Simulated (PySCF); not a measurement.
A molecule has these computed properties:

* **mean static polarisability (PBE/def2-TZVPD, PySCF; gas phase, geometry B3LYP-D3(BJ)/def2-TZVPD)**: 40.0 bohr³
* **mean static polarisability (ωB97X/def2-TZVPD, PySCF; gas phase, geometry B3LYP-D3(BJ)/def2-TZVPD)**: 40.9 bohr³
* **dipole moment (ωB97X/def2-TZVPD, PySCF; gas phase, geometry B3LYP-D3(BJ)/def2-TZVPD)**: 0.61 D
* **dipole moment (PBE/def2-TZVPD, PySCF; gas phase, geometry B3LYP-D3(BJ)/def2-TZVPD)**: 0.47 D
* **dipole moment (r2SCAN/def2-TZVPD, PySCF; gas phase, geometry B3LYP-D3(BJ)/def2-TZVPD)**: 0.59 D
* **mean static polarisability (r2SCAN/def2-TZVPD, PySCF; gas phase, geometry B3LYP-D3(BJ)/def2-TZVPD)**: 39.7 bohr³

**Question.** Which substance is it?
A) CH3Zn+ (SMILES [CH3][Zn+])
B) CH3Zn (SMILES [CH3][Zn], multiplicity 2)
C) SZn (SMILES [S]=[Zn])
D) HZn (SMILES [ZnH], multiplicity 2)

**Answer.** D, HZn (SMILES [ZnH], multiplicity 2). The others differ: CH3Zn (SMILES [CH3][Zn], multiplicity 2) has dipole moment 0.20 D (r2SCAN/def2-TZVPD, PySCF; gas phase, geometry PBE-D3(BJ)/def2-TZVP) and dipole moment 0.31 D (PBE/def2-TZVPD, PySCF; gas phase, geometry TPSSh-D3(BJ)/def2-TZVP); CH3Zn+ (SMILES [CH3][Zn+]) has mean static polarisability 34.7 bohr³ (PBE/def2-TZVPD, PySCF; gas phase, geometry B3LYP-D3(BJ)/def2-TZVP) and mean static polarisability 34.7 bohr³ (r2SCAN/def2-TZVPD, PySCF; gas phase, geometry r2SCAN-D4/def2-TZVP); SZn (SMILES [S]=[Zn]) has dipole moment 4.99 D (PBE/def2-TZVPD, PySCF; gas phase, geometry PBE0-D3(BJ)/def2-TZVP) and dipole moment 5.41 D (r2SCAN/def2-TZVPD, PySCF; gas phase, geometry B3LYP-D3(BJ)/def2-TZVP).
